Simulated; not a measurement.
According to plane-wave PAW PBE+D3(BJ), Ge2Sb2Te5 in the trigonal phase (R-3m; Pearson symbol hR9) relaxes to a = 4.215 Å, c = 51.626 Å. Te on 3a has 6 nearest neighbours from 2.97 Å (octahedral); Ge has 6 nearest neighbours from 2.95 Å (octahedral); Te on 6c has 6 nearest neighbours from 2.95 Å (octahedral); Sb has 6 nearest neighbours from 2.99 Å (octahedral). Its formation energy from the elements is -0.11 eV/atom, with no fitted shifts.

It is gapped at this level: 0.23 eV (indirect). Electrons at the band edge weigh 0.086, 0.13, 0.57 mₑ (principal values). The hole mass is 0.031, 0.031, 0.24 mₑ (principal values).

The start of the workflow was typed in or built on a structure type; neither database checked (COD, Materials Project) lists it. It is not the phase usual at ambient conditions (space group No. 164). Symmetry was held in the PBE+D3(BJ) relaxation; its stability against distortions is not shown here. The references are the lowest solids computed at this level, not always the standard phases. Scalar-relativistic: spin–orbit coupling is off unless named, which matters more the heavier the elements.

Potentials: the earlier of the program's two PAW sets.
